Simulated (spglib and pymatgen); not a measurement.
Space group P4/nmm, origin choice 1 (No. 129); a = b = 4.421 Å, c = 7.269 Å, α = β = γ = 90.00°

```
atom  site  symmetry       x       y       z
----  ----  --------  ------  ------  ------
Ba      2c       4mm  0.5000  0.0000  0.2082
H       2a      -4m2  0.0000  0.0000  0.0000
Cl      2c       4mm  0.0000  0.5000  0.3464
```

Problem. Decompose the zone-centre vibrations into irreducible representations and say which are IR or Raman active.

Solution. Point group 4/mmm, 6 atoms in the primitive cell, 18 modes. Γ = 2A1g + B1g + 3Eg + 3A2u + 3Eu. Acoustic: A2u + Eu. IR active: 2A2u + 2Eu. Raman active: 2A1g + B1g + 3Eg. Silent: none. (Labels as in phonopy's character tables, standard setting.)

Problem. State what symmetry allows for the dielectric, piezoelectric and elastic tensors.

Solution. 
| Property | Result |
|---|---|
| Point group | 4/mmm |
| Centre of inversion | yes |
| Chiral (Sohncke) group | no |
| Spontaneous polarisation | forbidden |
| Dielectric tensor | 2 independent; non-zero ε11, ε22, ε33 |
| Piezoelectric tensor | all zero |
| Elastic tensor | 6 independent; non-zero C11, C12, C13, C22, C23, C33, C44, C55, C66 |

(Cartesian frame: a along x, b in the xy plane; Voigt indices.)

Structure: Materials Project mp-23861, relaxed with DFT. Worked out with spglib and pymatgen to 0.01 Å.
